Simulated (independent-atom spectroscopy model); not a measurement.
Simulated ion backscattering from a thin film (Rutherford cross sections with L'Ecuyer screening, mean atomic weights, no energy loss or resonances); ideal resolution, and atoms about as light as the ion give no peak. Conditions: 1 MeV ⁴He ions, scattering angle 160°.

Question: Which composition gives this spectrum?

| energy (keV) | relative intensity |
| --- | --- |
| 221 | 0.33 |
| 902 | 16.3 |
| 922 | 100.0 |

In this model the signal per atom, relative to the largest, is 0.00330 for the peak at 221, 0.653 for the peak at 902, 1.00 for the peak at 922.

A. Sm₂B₃Ir₄
B. SmB₂Ir₂
C. SmB₂Ir₃
D. SmB₄Ir₄

Answer: D. Assignments: 221 B, 902 Sm, 922 Ir. Intensity over signal per atom gives B 0.33/0.00330 ≈ 100, Sm 16.3/0.653 ≈ 25, Ir 100.0/1.00 ≈ 100, in the ratio 4 : 1 : 4.
